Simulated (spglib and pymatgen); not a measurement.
```
CELL_PARAMETERS angstrom
      4.46446     0.00000     0.00000
      0.00000     4.46446     0.00000
      0.00000     0.00000     4.46446
ATOMIC_POSITIONS crystal
  Sc 0.50000 0.50000 0.00000
  Sc 0.00000 0.50000 0.50000
  Sc 0.50000 0.00000 0.50000
  In 0.00000 0.00000 0.00000
  N  0.50000 0.50000 0.50000
```

**Question.** Compute the reciprocal basis b1, b2, b3 (a_i·b_j = 2π δ_ij).

**Answer.** rows in 1/Å:
```
1.4074  0.0000  0.0000
0.0000  1.4074  0.0000
0.0000  0.0000  1.4074
```

Zone volume 2.788 Å⁻³.

**Question.** Reduce the Γ-centred 10×10×10 Monkhorst–Pack mesh by symmetry and time reversal: how many points are left?

**Answer.** 56 of 1000.

Structure: Materials Project mp-31055, relaxed with DFT. Worked out with spglib and pymatgen to 0.01 Å.
